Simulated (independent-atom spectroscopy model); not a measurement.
**LaMgNi₄: X-ray fluorescence**

Material: LaMgNi₄, density 7.47 g/cm³ (from a DFT-relaxed cell). Simulated primary fluorescence of a thick homogeneous sample (Sherman equation, xraylib cascade cross sections); no secondary enhancement or detector response. Only a fixed set of main lines is modelled (Kα, Kβ; from Sc Lℓ, Lη, Lα, Lβ1-4,6,15, Lγ1-3; from Gd Mα and Mβ, which are rough), and Siegbahn partners within 80 eV are merged at their weighted mean. Lines under 1 keV or 0.3 % are left out.

Conditions: 59.54 keV photons, incidence 90°, take-off 30° from the surface.

```
energy (keV)  assignment  relative intensity  depth (μm)
       4.649    La Lα1,2                0.45         2.7
       7.472    Ni Kα1,2                 1.0         3.6
      33.034      La Kα2                53.0          70
      33.442      La Kα1               100.0          72
      37.720      La Kβ3                12.9          92
      37.801      La Kβ1                25.2          92
      38.728      La Kβ2                 8.6          97
```

The depth is the 1/e sampling depth of each line in this geometry.

No peak is listed for Mg: its lines are not excited, lie outside the range or fall under the cut.
